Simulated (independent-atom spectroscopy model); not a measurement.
**La₃Ga₄Cl: electron backscattering and penetration**

Material: La₃Ga₄Cl, density 6.363 g/cm³ (from a cell in the Crystallography Open Database). Monte Carlo simulation with 6000 electron tracks, free-atom Dirac elastic cross sections and the Joy-Luo stopping power; no straggling, secondaries or channelling.

Beam tilt 0° from the normal.

```
beam (keV)  backscatter coefficient  mean exit energy / beam energy  depth holding 99 % of tracks (nm)  median deposition depth (nm)  radius holding 90 % of exits (nm)
        10                     0.37                            0.72                                490                           150                                260
        20                     0.37                            0.72                               1500                           450                                800
        25                     0.38                            0.73                               2200                           650                               1200
```

Run: 1.6 s of CPU time on 1 thread of Intel(R) Xeon(R) Processor @ 2.60GHz (shared host), peak memory 0.87 GiB.
